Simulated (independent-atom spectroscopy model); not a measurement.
## X-ray reflectivity of WSe₂ / ZrO₂ / SiC

Simulated: specular X-ray reflectivity by Parratt recursion with Névot-Croce roughness and Henke factors; no beam divergence or background; θ is the grazing angle of incidence, not 2θ. Photon energy 6930.3 eV; layers from the top.

| layer | density (g/cm³) | thickness (nm) | roughness of its top (nm) |
| --- | --- | --- | --- |
| WSe₂ | 8.5 | 2.98 | 0.51 |
| ZrO₂ | 5.38 | 15.3 | 0.35 |
| SiC | 3.21 | substrate | 0.93 |

| θ (°) | log₁₀ R |
| --- | --- |
| 0.1 | -0.02 |
| 0.15 | -0.03 |
| 0.2 | -0.04 |
| 0.25 | -0.05 |
| 0.3 | -0.07 |
| 0.35 | -0.16 |
| 0.4 | -0.42 |
| 0.45 | -1.08 |
| 0.5 | -1.16 |
| 0.55 | -1.17 |
| 0.6 | -1.41 |
| 0.65 | -1.74 |
| 0.7 | -1.84 |
| 0.75 | -1.80 |
| 0.8 | -1.88 |
| 0.85 | -2.07 |
| 0.9 | -2.31 |
| 0.95 | -2.42 |
| 1 | -2.42 |
| 1.05 | -2.48 |
| 1.1 | -2.63 |
| 1.15 | -2.84 |
| 1.2 | -3.02 |
| 1.25 | -3.08 |
| 1.3 | -3.12 |
| 1.35 | -3.24 |
| 1.4 | -3.45 |
| 1.45 | -3.68 |
| 1.5 | -3.82 |
| 1.55 | -3.88 |
| 1.6 | -3.98 |
| 1.65 | -4.18 |
| 1.7 | -4.42 |
| 1.75 | -4.57 |
| 1.8 | -4.58 |
| 1.85 | -4.59 |
| 1.9 | -4.66 |
| 1.95 | -4.75 |
| 2 | -4.75 |
| 2.05 | -4.71 |

The reflectivity stays below one half from 0.4° on. Away from its ends the grid shows 2 minima deeper than 0.02 in log₁₀ R, and log₁₀ R is -4.7 at 2.05°.
